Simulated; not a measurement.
**How NiS$_{2}$ converges under different mixers and occupations**

NiS$_{2}$ is taken as an experimental structure (space group Pa-3), 12 atoms in the cell. The computed pressure is over 10 GPa in size, so the cell is far from the computed equilibrium volume (the chosen U may not suit it). Source: COD entry 1544741; it may be a high-temperature, high-pressure or metastable form.

```yaml
crystal:
  lattice:
    - [5.57450, 0.00000, 0.00000]
    - [0.00000, 5.57450, 0.00000]
    - [0.00000, 0.00000, 5.57450]
  atoms:
    - { symbol: Ni, position: [0.00000, 0.00000, 0.00000] }
    - { symbol: Ni, position: [0.50000, 0.00000, 0.50000] }
    - { symbol: Ni, position: [0.50000, 0.50000, 0.00000] }
    - { symbol: Ni, position: [0.00000, 0.50000, 0.50000] }
    - { symbol: S, position: [0.39390, 0.39390, 0.39390] }
    - { symbol: S, position: [0.10610, 0.60610, 0.89390] }
    - { symbol: S, position: [0.89390, 0.10610, 0.60610] }
    - { symbol: S, position: [0.60610, 0.89390, 0.10610] }
    - { symbol: S, position: [0.60610, 0.60610, 0.60610] }
    - { symbol: S, position: [0.89390, 0.39390, 0.10610] }
    - { symbol: S, position: [0.10610, 0.89390, 0.39390] }
    - { symbol: S, position: [0.39390, 0.10610, 0.89390] }
```

Numbers behind element symbols give the atom's place in this list.

These are results of an electronic-structure code, DFT, PBE+U, PAW, plane waves, scalar-relativistic, not measurements.

- Hubbard term (Dudarev form): U − J = 6 eV on Ni d, on Löwdin-orthonormalised all-electron atomic orbitals
- Plane-wave cutoff: 420 eV
- k-point mesh: 4×4×4 (Γ-centred)
- Occupations: Fermi–Dirac smearing, 0.02 eV
- Spin: collinear, starting moments Ni1 2.00, Ni2 -2.00, Ni3 -2.00, Ni4 -2.00 μB

The total moment includes the space between the atomic spheres.

The starting density is a sum of atomic densities. β is the mixing step of the charge; the magnetisation has a step of its own, which the program sets unless it is named.

A static U favours moments and orbital order; the result depends on U and need not be the measured state. Only one magnetic start was run, with no search, so the state need not be the lowest.

The run was started with:
```sh
dft run input.yaml --threads 2 --pin off --max-ram 5120MiB --backend cpu --events-out ev --progress --plain --runs-dir out
```

Machine: 2 threads of Arm Neoverse V2, with other jobs on the host.

One run per row. The search for lower states is off throughout, and rows that name a mixer don't switch to direct minimisation unless they say so. “A, then B” is a new run with the settings A changed by B. Counts include iterations that the program adds to test a close or to solve more bands, and some failed runs stop two short of their limit.

```csv
settings,iteration limit,outcome,wall time (s),result against the default run
default SCF settings,default,converged in 17 iterations,28,reference
"Broyden, β 0.3, preconditioner Kerker",50,converged in 24 iterations,30,the same free energy
fixed occupations,50,input refused,0.07,"inconsistent input (scf.occupations.method, magnetization): a σ = 0 step fill (method: fixed, or a smearing width below the step floor) with no hard lock on the total moment puts the same N_el/2 bands in each spin channel, [...]"
"fixed occupations, then Fermi–Dirac smearing of 0.1 eV",50,converged in 16 iterations,23,"free energy shifted by -0.6 meV/atom, zero-width estimate shifted by +0.5 meV/atom, forces change by up to 0.010 eV/Å, pressure 13.5 GPa against 13.6"
tetrahedron occupations,50,converged in 16 iterations,24,"free energy unchanged, zero-width estimate unchanged"
direct minimisation,150,converged in 19 iterations,110,the same free energy
"Fermi–Dirac width 0.01 eV, no switch to direct minimisation",50,converged in 18 iterations,25,"free energy unchanged, zero-width estimate unchanged"
"Broyden, β 0.4, magnetisation mixing 0.1",50,converged in 25 iterations,34,the same free energy
k-point mesh 2x2x2,50,converged in 20 iterations,7.6,"free energy shifted by +5.9 meV/atom, forces change by up to 0.092 eV/Å, pressure 13.7 GPa against 13.6"
negative β,default,input refused,0.02,"invalid value for `scf.mixing.beta`: must be finite and in (0, 1]; got -0.3"
iteration limit 15,15,not converged after 15 iterations,20,cut off early
"iteration limit 15, then iteration limit raised to 200",200,converged in 17 iterations,23,the same free energy
```

With the default settings (MSR1 mixing, preconditioner Kerker) the run converges, ferrimagnetic, site moments Ni1 1.35, Ni2 -1.43, Ni3 -1.43, Ni4 -1.43 μB, total -4.00 μB per cell, a gap of 0.29 eV on the k-mesh. 3 of 12 runs gave no result.
